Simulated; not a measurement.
Ti$_{3}$Al:
```
CELL_PARAMETERS angstrom
      0.00000     3.19131     3.19131
      3.19131     0.00000     3.19131
      3.19131     3.19131     0.00000
ATOMIC_POSITIONS crystal
  Ti 0.75000 0.75000 0.75000
  Ti 0.25000 0.25000 0.25000
  Ti 0.00000 0.00000 0.00000
  Al 0.50000 0.50000 0.50000
```
The run is spin-polarised; directions of the spins, atom by atom: ↑ ↑ ↑ 0 (about 0.2 μB on each of the first two Ti, 1.1 μB on the third).

Relaxed with PBEsol. Special points in fractions of this cell's reciprocal vectors: Γ (0.000, 0.000, 0.000); X (0.500, 0.000, 0.500); U (0.625, 0.250, 0.625); K (0.375, 0.375, 0.750); L (0.500, 0.500, 0.500); W (0.500, 0.250, 0.750).

Problem. List the band energies nearest the Fermi level at these points for PBEsol (plane waves, PAW).

Solution. In eV from the Fermi level; about four levels below and three above (degenerate sets whole), none deeper than 8.9 eV; points with the same levels are listed once.

| k | below | above |
|---|---|---|
| Γ ↑ | -1.82 -1.82 -0.28 -0.28 -0.28 | 2.26 2.26 2.26 |
| X ↑ | -0.63 -0.63 -0.38 -0.38 -0.18 | 0.99 1.10 1.10 |
| U ↑ | -1.30 -0.61 -0.22 -0.11 | 0.32 0.55 0.84 |
| L ↑ | -0.57 -0.57 -0.16 -0.16 | 0.71 0.95 0.95 |
| W ↑ | -1.13 -0.44 -0.44 -0.21 | 0.52 0.52 0.75 |
| Γ ↓ | -1.63 -1.63 -1.63 -1.60 -1.60 | 0.48 0.48 0.48 |
| X ↓ | -1.73 -0.51 -0.51 -0.06 | 0.24 0.24 1.45 |
| U ↓ | -2.69 -1.45 -1.14 -0.17 | 0.07 0.52 0.63 |
| L ↓ | -3.94 -1.81 -1.81 -0.04 | 0.01 0.01 0.09 0.09 |
| W ↓ | -1.90 -0.89 -0.11 -0.11 | 0.47 0.85 0.85 |

Space group Fm-3m. The first step of the workflow began from a Materials Project structure, measured or hypothetical; the Crystallography Open Database copy checked does not list it. With Ti and Al taken as one species the cell has the higher symmetry Im-3m, so it may be an ordered model of a mixed-site phase. It is not the phase usual at ambient conditions (space group No. 194). The cell was relaxed with PBEsol under the symmetry of its start; whether a distortion lowers the energy is not shown. Magnetic state: ferromagnetic, chosen from 3 collinear starts compared on coarse meshes (ties went to the first, and starts can fall back to one state), not a proven ground state.

Potentials: the later of the program's two PAW sets.
